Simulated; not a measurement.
Monolayer RuF₂ (1H MX2-type, P-6m2 in the vacuum cell, 3 atoms) under equal strain ε along x and y, atoms relaxed, PBE in a plane-wave PAW code. Strained cells keep size and symmetry, so buckling is not allowed; words on stability below refer to the unstrained layer.

| ε (%) | tension xx (N/m) | gap on the k-mesh (eV) |
|---|---|---|
| -4 | -3.30 | 0.53 |
| -2 | -1.51 | 0.65 |
| 0 | -0.01 | 0.75 |
| 2 | ? | ? |
| 4 | 2.48 | 0.62 |

**Question.** Fit the shown tensions and predict the withheld one.

**Answer.** A parabola gives σ = 0.01 + 72.1ε + (-260)ε² N/m, whose slope estimates C11 + C12. At ε = 0.02 that is 1.35 N/m. The run itself gave 1.31 N/m.

**Question.** Do the same for the gap, with a straight line.

**Answer.** E_g = 0.64 + (0.96)ε eV gives 0.66 eV. The run gave 0.84 eV, so a line does not hold over the range.

The layer was typed in or built on a layer type; whether it exists free-standing was not checked. The PBE relaxation kept the symmetry of its start; whether a distortion lowers the energy is not shown. The final state is ferromagnetic, chosen from 2 collinear starts compared on coarse meshes (ties went to the first, and starts can fall back to one state), not a proven ground state. No Hubbard U is applied. Spin–orbit coupling is left out wherever it is not named.

Potentials: the later of the program's two PAW sets.
